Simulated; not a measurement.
BaAlHO2:
Space group P4/mmm (No. 123); a = 3.857 Å, b = 3.857 Å, c = 4.017 Å, α = 90.00°, β = 90.00°, γ = 90.00°

```csv
atom,site,symmetry,x,y,z
Ba,1d,4/mmm,0.5000,0.5000,0.5000
Al,1a,4/mmm,0.0000,0.0000,0.0000
O,2f,mmm.,0.0000,0.5000,0.0000
H,1b,4/mmm,0.0000,0.0000,0.5000
```

Relaxed at zero pressure with the unnamed program at the PBE level (PAW).

The volume is lowered by 3 % and shape and atoms relax at that volume. What pressure results, and how do the axes share the change?

3.9 GPa; a -0.8 %, b -0.8 %, c -1.4 %; the energy rises by 4 meV/atom.

The compressed structure:


Space group P4/mmm (No. 123); a = b = 3.825 Å, c = 3.962 Å, α = β = γ = 90.00°

```csv
atom,site,symmetry,x,y,z
Ba,1d,4/mmm,0.5000,0.5000,0.5000
Al,1a,4/mmm,0.0000,0.0000,0.0000
O,2f,mmm.,0.0000,0.5000,0.0000
H,1b,4/mmm,0.0000,0.0000,0.5000
```

The phase is kept; no other phase was compared at this pressure.

The start of the workflow was typed in or built on a structure type; neither database checked (COD, Materials Project) lists it. Its standing as an ambient phase is unchecked. The cell was relaxed with PBE under the symmetry of its start; whether a distortion lowers the energy is not shown. Scalar-relativistic: spin–orbit coupling is off unless named, which matters more the heavier the elements.

Potentials: the earlier of the program's two PAW sets.
